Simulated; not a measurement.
An input:

Input:
```yaml
crystal:
  lattice:
    - [3.195187091, 0.0, 0.0]
    - [-1.5975935455, 2.7671131906, 0.0]
    - [0.0, 0.0, 10.3875708633]
  atoms:
    - { symbol: Ga, position: [0.6666666667, 0.3333333333, 0.0024542332] }
    - { symbol: N, position: [0.6666666667, 0.3333333333, 0.1927028842] }
    - { symbol: Ga, position: [0.0, 0.0, 0.2554619857] }
    - { symbol: N, position: [0.0, 0.0, 0.445792013] }
    - { symbol: Ga, position: [0.6666666667, 0.3333333333, 0.5089080438] }
    - { symbol: N, position: [0.6666666667, 0.3333333333, 0.6997837069] }
    - { symbol: Al, position: [0.0, 0.0, 0.7550056661] }
    - { symbol: N, position: [0.0, 0.0, 0.938582467] }
kpoints:
  mp_grid: { grid: [10, 10, 3] }
basis: { xc_grid: 2 }
hamiltonian:
  xc: pbe
  pseudopotentials: { paw: { folder: ./paw }, kind: paw }
scf:
  occupations: { method: gaussian, width: 0.01 }
relax:
  f_tol: 0.01
  max_steps: 60
  cell: { stress_tol: 0.03 }
output: { eigenvalues: true }
```

Question: How many symmetry operations and irreducible k-points will the run report?

Answer: 6 operations, 36 of 300 k-points.

Question: With a cutoff of 420 eV, how many plane waves at Γ?

Answer: 1811.

It took roughly 20 core-seconds on shared server cores.

Space group P3m1. The start of the workflow was typed in or built on a structure type; neither database checked (COD, Materials Project) lists it. Its standing as an ambient phase is unchecked. Symmetry was held in the PBE relaxation; its stability against distortions is not shown here.

Potentials: the earlier of the program's two PAW sets.

The program is a plane-wave DFT code.
